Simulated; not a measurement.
MoW:
```cif
data_Mo4W4
_chemical_formula_sum 'Mo4 W4'
_space_group_name_H-M_alt 'Fm-3m'
_space_group_IT_number 225
_space_group_name_Hall '-F 4 2 3'
_cell_length_a 5.17994
_cell_length_b 5.17994
_cell_length_c 5.17994
_cell_angle_alpha 90.000
_cell_angle_beta 90.000
_cell_angle_gamma 90.000
loop_
_atom_site_label
_atom_site_type_symbol
_atom_site_symmetry_multiplicity
_atom_site_Wyckoff_symbol
_atom_site_fract_x
_atom_site_fract_y
_atom_site_fract_z
_atom_site_occupancy
Mo1 Mo 4 a 0.00000 0.00000 0.00000 1
W1 W 4 b 0.50000 0.50000 0.50000 1
```
(The calculation used a cell of 2 atoms; values per cell refer to that cell.)

Relaxed with PBEsol.

**Question.** Decompose the optical modes at the zone centre into irreducible representations, and say which are infrared and Raman allowed.

**Answer.** Point group m-3m: Γ_opt = T1u. Infrared: T1u. Raman: none.

**Question.** Assign frequencies (DFPT, plane-wave PAW PBEsol).

**Answer.** T1u 187 cm⁻¹.

The start of the workflow was typed in or built on a structure type; neither database checked (COD, Materials Project) lists it. Whether it is the stable phase at ambient conditions was not checked. The PBEsol relaxation kept the symmetry of its start. At this level the phase is mechanically unstable. The run is not spin-polarised. Its formation energy is positive at this level, so the cell may be metastable or incomplete. As this level gives no gap, phonon frequencies hold no LO–TO term and depend on the k-mesh and smearing (Fermi–Dirac, 0.1 eV here). Scalar-relativistic: spin–orbit coupling is off unless named, which matters more the heavier the elements.

Potentials: the earlier of the program's two PAW sets. The files were generated under PBE; for other functionals the program regenerates the frozen cores, and for LDA and PBEsol the local potential too.
